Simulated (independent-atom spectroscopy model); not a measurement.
Simulated for a thin foil from relativistic binary-encounter-Bethe cross sections with tabulated yields, Coster-Kronig feeding and branching; no absorption or detector response. Only a fixed set of main lines is modelled (Kα, Kβ; from Sc Lℓ, Lη, Lα, Lβ1-4,6,15, Lγ1-3; from Gd Mα and Mβ, which are rough), and Siegbahn partners within 80 eV are merged at their weighted mean. Lines under 0.5 % are left out. Conditions: 80 keV beam, spectrum up to 10 keV.

Problem. Which composition gives this spectrum?

```csv
energy (keV),relative intensity
0.500,8.2
0.510,2.4
0.525,100.0
0.572,51.5
0.581,16.1
0.652,3.6
5.412,86.4
5.947,11.1
```

In this model the signal per atom, relative to the largest, is 1.00 for the peak at 5.412, 0.578 for the peak at 0.525.

A. Cr₃O
B. CrO₂
C. Cr₂O
D. Cr₂O₃

Solution. B. Assignments: 0.500 Cr Lℓ, 0.510 Cr Lη, 0.525 O Kα1,2, 0.572 Cr Lα1,2, 0.581 Cr Lβ1, 0.652 Cr Lβ3,4, 5.412 Cr Kα1,2, 5.947 Cr Kβ1,3. Intensity over signal per atom gives Cr 86.4/1.00 ≈ 86, O 100.0/0.578 ≈ 170, in the ratio 1 : 2.
